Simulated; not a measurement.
A run. Input:

Input:
```yaml
crystal:
  lattice:
    - [0.0, 3.0095228228, 3.0095228228]
    - [3.0095228228, 0.0, 3.0095228228]
    - [3.0095228228, 3.0095228228, 0.0]
  atoms:
    - { symbol: Sr, position: [0.0, 0.0, 0.0] }
kpoints:
  mp_grid: { grid: [12, 12, 12] }
basis: { xc_grid: 2 }
hamiltonian:
  xc: pbe
  pseudopotentials: { kind: paw }
scf:
  occupations: { method: gaussian, width: 0.1 }
relax:
  f_tol: 0.002
  max_steps: 60
  cell: { stress_tol: 0.004 }
output: { eigenvalues: true }
```

Output (shortened):

```
Pseudopotential: Sr, paw, valence charge 10
Functional definition: PBE
Crystal: 1 atoms, lattice volume = 54.516 Å³
Basis set: ecut = 420 eV, 1067 PW (Γ), exchange–correlation on 60×60×60 points (8 copies of the dense FFT grid, shifted against one another)
Bands: 9, of which v1, the nominal top of the filled ones, is band 5 counted from 1 (4 counted from 0)
Symmetry: 48 space group operations
Space group: Fm-3m (ITA 225), of the structure as read, at distance tolerance 3.8e-5 Å
k-points: 72 of 1728
SCF iter   1: F=—  HF=-3544.222984 eV  |F-HF|=—  |Δ(HF+E_count)|=         —  Δρ=9.64e-4  dr2=7.89e-4  ethr=1.77e-3  ⟨swp⟩=6.6  Hψ=5633  notcnv=0
preconditioner: auto → none
SCF iter   2: F=—  HF=-3544.223588 eV  |F-HF|=—  |Δ(HF+E_count)|=   6.05e-4  Δρ=6.10e-4  dr2=3.91e-4  ethr=7.89e-6  ⟨swp⟩=2.6  Hψ=1615  notcnv=0
SCF iter   3: F=—  HF=-3544.223626 eV  |F-HF|=—  |Δ(HF+E_count)|=   3.75e-5  Δρ=2.35e-4  dr2=4.77e-5  ethr=3.91e-6  ⟨swp⟩=1.0  Hψ=648  notcnv=0
SCF iter   4: F=—  HF=-3544.223610 eV  |F-HF|=—  |Δ(HF+E_count)|=   1.61e-5  Δρ=1.18e-4  dr2=4.12e-6  ethr=4.77e-7  ⟨swp⟩=2.3  Hψ=946  notcnv=0
SCF iter   5: F=—  HF=-3544.223610 eV  |F-HF|=—  |Δ(HF+E_count)|=   1.81e-7  Δρ=3.44e-5  dr2=2.94e-7  ethr=4.12e-8  ⟨swp⟩=3.0  Hψ=1022  notcnv=0
SCF iter   6: F=-3544.223610 eV  HF=-3544.223610 eV  |F-HF|=1.17e-8  |Δ(HF+E_count)|=   9.95e-8  Δρ=8.93e-6  dr2=2.30e-8  ethr=1.00e-9  ⟨swp⟩=6.7  Hψ=3666  notcnv=0
SCF 1 converged in 6 iterations: F = -3544.223610 eV  dr2 = 2.30e-8
relax step   1: F+E_penalty+E_count = -3544.22360958 eV  Δ(F+E_penalty+E_count) = +0.000e0 eV  max|allowed force component| = 0.000e0 eV/Å  Δτ_max = 0.0000 Å  P = +0.046 GPa  Ω = 54.516 Å³  (6 SCF iters, dr2 threshold 1.00e-7 eV, accepted)
Crystal: 1 atoms, lattice volume = 54.586 Å³
iter 1 solved again at ethr=1.89e-9 eV; its pass at ethr=3.10e-3 eV (dr2=1.89e-7 eV) is discarded
SCF iter   1: F=—  HF=-3544.223625 eV  |F-HF|=—  |Δ(HF+E_count)|=         —  Δρ=1.66e-5  dr2=1.33e-7  ethr=1.89e-9  ⟨swp⟩=3.0  Hψ=6222  notcnv=0
preconditioner: auto → none
SCF iter   2: F=—  HF=-3544.223626 eV  |F-HF|=—  |Δ(HF+E_count)|=   2.95e-7  Δρ=8.03e-6  dr2=3.20e-8  ethr=1.33e-9  ⟨swp⟩=1.0  Hψ=648  notcnv=0
SCF iter   3: F=-3544.223626 eV  HF=-3544.223626 eV  |F-HF|=8.09e-11  |Δ(HF+E_count)|=   8.73e-9  Δρ=6.99e-7  dr2=2.51e-10  ethr=5.33e-11  ⟨swp⟩=4.0  Hψ=2547  notcnv=0
SCF 2 converged in 3 iterations: F = -3544.223626 eV  dr2 = 2.51e-10
relax step   2: F+E_penalty+E_count = -3544.22362557 eV  Δ(F+E_penalty+E_count) = -1.599e-5 eV  max|allowed force component| = 0.000e0 eV/Å  Δτ_max = 0.0000 Å  P = +0.031 GPa  Ω = 54.586 Å³  energy of the carried Pulay correction = -8.723e-7 eV  (3 SCF iters, …
Crystal: 1 atoms, lattice volume = 54.732 Å³
iter 1 solved again at ethr=9.27e-9 eV; its pass at ethr=3.10e-3 eV (dr2=9.27e-7 eV) is discarded
SCF iter   1: F=—  HF=-3544.223638 eV  |F-HF|=—  |Δ(HF+E_count)|=         —  Δρ=3.24e-5  dr2=6.91e-7  ethr=9.27e-9  ⟨swp⟩=3.1  Hψ=6234  notcnv=0
preconditioner: auto → none
SCF iter   2: F=—  HF=-3544.223638 eV  |F-HF|=—  |Δ(HF+E_count)|=   3.48e-7  Δρ=1.63e-5  dr2=1.83e-7  ethr=6.91e-9  ⟨swp⟩=1.0  Hψ=648  notcnv=0
SCF iter   3: F=-3544.223638 eV  HF=-3544.223638 eV  |F-HF|=1.91e-11  |Δ(HF+E_count)|=   3.62e-8  Δρ=5.89e-7  dr2=1.11e-10  ethr=2.44e-11  ⟨swp⟩=4.7  Hψ=2742  notcnv=0
SCF 3 converged in 3 iterations: F = -3544.223638 eV  dr2 = 1.11e-10
relax step   3: F+E_penalty+E_count = -3544.22363807 eV  Δ(F+E_penalty+E_count) = -1.250e-5 eV  max|allowed force component| = 0.000e0 eV/Å  Δτ_max = 0.0000 Å  P = +0.000 GPa  Ω = 54.732 Å³  energy of the carried Pulay correction = -2.702e-6 eV  (3 SCF iters, …
Crystal: 1 atoms, lattice volume = 54.732 Å³
iter 1 solved again at ethr=7.12e-8 eV; its pass at ethr=3.10e-3 eV (dr2=7.12e-6 eV) is discarded
SCF iter   1: F=—  HF=-3544.223639 eV  |F-HF|=—  |Δ(HF+E_count)|=         —  Δρ=1.53e-6  dr2=1.97e-10  ethr=7.12e-8  ⟨swp⟩=4.5  Hψ=8184  notcnv=0
preconditioner: auto → none
SCF iter   2: F=—  HF=-3544.223641 eV  |F-HF|=—  |Δ(HF+E_count)|=   1.48e-6  Δρ=1.12e-6  dr2=1.47e-10  ethr=1.97e-12  ⟨swp⟩=3.6  Hψ=1427  notcnv=0
SCF iter   3: F=—  HF=-3544.223641 eV  |F-HF|=—  |Δ(HF+E_count)|=  8.82e-11  Δρ=1.67e-7  dr2=6.25e-12  ethr=1.47e-12  ⟨swp⟩=3.0  Hψ=963  notcnv=0
SCF iter   4: F=—  HF=-3544.223641 eV  |F-HF|=—  |Δ(HF+E_count)|=  3.18e-12  Δρ=1.22e-7  dr2=3.94e-12  ethr=6.25e-14 (applied; sched 1.00e-12)  ⟨swp⟩=2.0  Hψ=1008  notcnv=0
SCF iter   5: F=—  HF=-3544.223641 eV  |F-HF|=—  |Δ(HF+E_count)|=  9.09e-13  Δρ=2.26e-8  dr2=1.29e-13  ethr=3.94e-14 (applied; sched 1.00e-12)  ⟨swp⟩=2.4  Hψ=915  notcnv=0
SCF iter   6: F=-3544.223641 eV  HF=-3544.223641 eV  |F-HF|=9.09e-13  |Δ(HF+E_count)|=  9.09e-13  Δρ=4.20e-9  dr2=4.21e-15  ethr=1.00e-12  ⟨swp⟩=5.4  Hψ=2855  notcnv=0
SCF 4 converged in 6 iterations: F = -3544.223641 eV  dr2 = 4.21e-15
relax step   4: F+E_penalty+E_count = -3544.22364090 eV  Δ(F+E_penalty+E_count) = -2.825e-6 eV  max|allowed force component| = 0.000e0 eV/Å  Δτ_max = 0.0000 Å  P = +0.000 GPa  Ω = 54.732 Å³  stress off target by 1.54e-4 GPa  SCF on the basis re-selected at …
basis re-selected at this cell: Δ(F+E_penalty+E_count) = -2.825e-6 eV, ΔP = +0.000 GPa vs the last step
SCF converged after 6 iterations
Stability not checked: this state was not tested for a lower state beside it, because too few of the mixer's solves of this state at the end of the SCF gave a …
Free energy (F): -3544.223641 eV
Harris-Foulkes:  -3544.223641 eV  (|F-HF|=9.09e-13)
Internal energy: -3544.216085 eV  (E = F + TS)
E sigma→0 (E₀):  -3544.219863 eV
Entropy (-TS):   -0.007556 eV (-7.556 meV/atom)
Fermi energy:    5.102976 eV
--- Per-component energies (eV) ---
  E_band       = -135.871373
  E_kinetic    = 241.479783
  E_local      = -769.532702  (includes V_loc(G=0)·N_el)
  E_nonlocal   = 202.851440
  E_hartree    = 194.661275
  E_xc         = -171.254704
  E_vxc        = -159.285335  (∫ρ·V_xc dr)
  E_paw        = -2694.715880  (= ΣΔE_a)
  E_vpaw       = -40.707109  (= ΣTr[D̂ρ^β])
  E_aug_tail   = -0.000001  (compensation charges beyond the density's cutoff)
  E_ewald      = -547.705297
  E_smearing   = -0.007556  (= −TS)
  E_closure    = 0.000000  (closes the sum)
  Σ components = -3544.223641   (vs F -3544.223641, Δ=0.00e0)
  [band-id]    e_kinetic+e_local+e_nonlocal+2·e_hartree+e_vxc+e_vpaw+e_augmentation_tail = -135.871375   (vs E_band -135.871373, Δ=-1.37e-6)
--- Forces (eV/Å), atoms counted from 1 ---
  atom   1  Sr     0.00000000     0.00000000     0.00000000
  max |Σ_I F_I| component: 0.0 eV/Å
--- Stress (GPa, compression-positive) ---
        0.000154       0.000000       0.000000
        0.000000       0.000154       0.000000
        0.000000       0.000000       0.000154
  P = ⅓ Tr σ = 0.0002 GPa (0.002 kbar)
--- Band table (eV; the first three rows and the last of 72) ---
  k-point 0: bands = ["-31.4742", "-13.3630", "-13.3630", "-13.3630", "1.4517", "7.4609", "7.4609", "7.4609", "8.9363"]
  k-point 1: bands = ["-31.4732", "-13.3768", "-13.3649", "-13.3649", "1.5641", "7.2833", "7.5137", "7.5137", "8.8639"]
  k-point 2: bands = ["-31.4706", "-13.4141", "-13.3699", "-13.3699", "1.8903", "6.8635", "7.6164", "7.6164", "8.7601"]
  k-point 71: bands = ["-31.4552", "-13.4937", "-13.4937", "-13.4377", "5.1689", "5.7391", "5.7391", "7.3606", "10.2950"]
--- Relaxed structure (3 steps of the walk, 3 accepted, 1 SCFs on fresh bases) ---
  F+E_penalty+E_count = -3544.22364090 eV   max|allowed force component| = 0.000e0 eV/Å   (the final SCF, on the basis selected at the relaxed cell)
  cell:  # Å, volume = 54.7323 Å³
    - [0.0, 3.0134996333686876, 3.0134996333686876]
    - [3.0134996333686876, 0.0, 3.0134996333686876]
    - [3.0134996333686876, 3.0134996333686876, 0.0]
  atoms:
    - { symbol: Sr, position: [0.0, 0.0, 0.0] }
```

Cost: around 15 core-seconds (rough) on shared cores.

The PBE relaxation kept the symmetry of its start. Scalar-relativistic: spin–orbit coupling is off unless named, which matters more the heavier the elements.

Potentials: the later of the program's two PAW sets.

The program is a plane-wave DFT code.
